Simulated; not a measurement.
Level of theory: DFT, PBE, scalar-relativistic, collinear spin; plane waves to 420 eV with PAW datasets, 10×10×10 k-mesh, Gaussian smearing of 0.05 eV. The datasets are the program's generated set soft_2.

A crystal of composition XTe, relaxed at this level of theory, gives this pattern between 10° and 80°.

Cu Kα1 powder pattern (kinematic, no thermal factors).
2θ (°) (relative intensity): 25.09 (15), 29.05 (100), 41.55 (77), 49.16 (9), 51.50 (28), 60.22 (13), 66.28 (4), 68.23 (37), 75.81 (27)

Question: Which lattice and cell does the pattern come from?

Answer: Cubic, space group Fm-3m (No. 225), a = 6.142 Å, b = 6.142 Å, c = 6.142 Å, α = 90.00°, β = 90.00°, γ = 90.00°. The line positions fix the lattice at most, not the space group, and lines under 1 % of the strongest aren't listed; this is the group of the computed cell.

A compound XTe has these computed properties.

```
Band gap                                              : zero (metallic)
Density of states at the Fermi level                  : 3.7 states/(eV·atom)
Magnetic state                                        : ferromagnetic
Site spin moments                                     : X 0.65 μB
Spin moment of the cell                               : 0.85 μB
Bader charges                                         : X 1.38; Te -1.38 e
f electrons (orthogonalised atomic orbitals)          : X 1.93
Formation energy from the elements (0 K, uncorrected) : -0.59 eV/atom
```

Sites: X on 4b, Te on 4a.

Question: Which element is X?
A. At
B. Th
C. Bi
D. Pa

Answer: D. X is Pa, so the compound is PaTe.

The cell was built from a prototype; rock salt is the usual structure of such lanthanide and actinide compounds.

Spin–orbit coupling, which matters for such heavy elements, is left out. The run wasn't fully tested for a lower electronic state. Site moments are of spin, integrated over atomic spheres. A displaced or strained copy of the relaxed cell lay 0.5 meV/atom lower, so on this mesh the structure isn't a minimum; in a metal a finer mesh can change so small a difference.

Cost: 9 of the runs behind this (inputs of 2 atoms) needed 2.9 to 13 s of wall time each (median 3.2 s), on 2 threads (processor not recorded). The program was a development build.
